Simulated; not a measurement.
NaF in space group P6_3/mmc (No. 194; Na on 2d, F on 2c) under volume change, r²SCAN in a plane-wave PAW code, shape and atoms relaxed at each volume.

```csv
V (Å³/atom),E − E(relaxed) (meV/atom),P (GPa),gap on the k-mesh (eV)
13.422,18.9,4.98,6.64
13.864,7.9,3.04,6.53
14.307,1.9,1.39,6.43
14.749,0.0,0.01,6.33
15.192,1.6,-1.16,6.24
15.634,6.2,-2.14,6.16
16.077,13.3,-2.97,6.07
```

Question: What does a third-order Birch–Murnaghan fit give for V₀, B₀ and B′?

Answer: V₀ = 14.75 Å³/atom, B₀ = 42.2 GPa, B′ = 4.7.

Question: How does the gap respond to pressure near equilibrium?

Answer: dE_g/d ln V ≈ -3.1 eV, so dE_g/dP = −(dE_g/d ln V)/B₀ ≈ 74 meV/GPa (for the gap sampled on this mesh).

The start of the workflow was typed in or built on a structure type; neither database checked (COD, Materials Project) lists it. It is not the phase usual at ambient conditions (space group No. 225). The r²SCAN relaxation kept the symmetry of its start; whether a distortion lowers the energy is not shown.

Potentials: the later of the program's two PAW sets.
